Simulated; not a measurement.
The relaxed structure here is a generated cell of AlFe: the first start was made by placing the elements on the sites of a structure type, and the end was not matched to a known phase here, so it may be hypothetical. Known forms of AlFe include space group No. 221.

One stationary structure of AlFe. Space group P6₃/mmc (No. 194). These are PBE (plane waves to 420 eV, PAW, scalar-relativistic) values and carry that method's errors.

Space group P6₃/mmc (No. 194); a = 4.2031 Å, b = 4.2031 Å, c = 10.1286 Å, α = 90.00°, β = 90.00°, γ = 120.00°

```csv
atom,site,symmetry,x,y,z
Fe,2b,-6m2,0.0000,0.0000,0.2500
Fe,4f,3m.,0.6667,0.3333,0.1344
Al,2a,-3m.,0.0000,0.0000,0.0000
Al,4f,3m.,0.3333,0.6667,0.1215
```

### Question
What is the computed magnetic moment (PBE)?

### Answer
Net 1.00 μB/atom, ferromagnetic.

Spin state reached: ferromagnetic (net 1.00 μB/atom), from parallel starting moments; other spin orders were not run from this start.

The run could not lose the symmetry of its start, so the end can be a saddle point.
